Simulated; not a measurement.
**C: structures and their energies**

10 relaxations of C ended in 6 distinct structures. The numbers are results of r2SCAN+rVV10 (plane waves to 500 eV, PAW, scalar-relativistic), not measurements.

```csv
#,space group,Pearson,type,E − E(lowest) (eV/atom),V (Å³/atom),"gap (eV, no SOC)",runs ending here
1,R-3m,hR2,–,0.000,8.74,–,2
2,P6₃/mmc,hP4,–,0.00,8.71,0.00,3
3,Fmmm,oF8,–,0.00,8.81,0.00,1
4,P6/mmm,hP2,–,0.01,9.21,0.00,2
5,P-3m1,hP4,–,0.03,31.49,0.00,1
6,P6/mmm,hP2,–,0.06,52.20,0.00,1
```

R-3m, hR2 is the lowest of the structures calculated here, level within the accuracy with P6₃/mmc, hP4; Fmmm, oF8.

Space group R-3m, hexagonal axes (No. 166); a = b = 2.4553 Å, c = 10.0477 Å, α = β = 90.00°, γ = 120.00°

```tsv
atom	site	symmetry	x	y	z
C	6c	3m	0.0000	0.0000	0.1667
```
(The calculation used a cell of 2 atoms; values per cell refer to that cell.)

Each run could gain symmetry but not lose that of its start, so entries can be saddle points. From databases, or of a type measured for this composition: P6₃/mmc, hP4; Fmmm, oF8; P-3m1, hP4; P6/mmm, hP2 (row 6 only); the others are generated cells (placed on structure types, drawn at random, substituted or restacked) that were not matched to a known phase here. Rows 1 to 4 are stackings of graphite; row 5 is a bilayer and row 6 a single layer of graphene, whose volumes include the vacuum between repeated sheets. Diamond is not among the structures. No gap is given for R-3m, since its k-mesh misses the points near which the bands of this semimetal touch. Static energies at zero pressure. The runs use different k-meshes, so differences are rounded accordingly. No spin polarisation in the result.
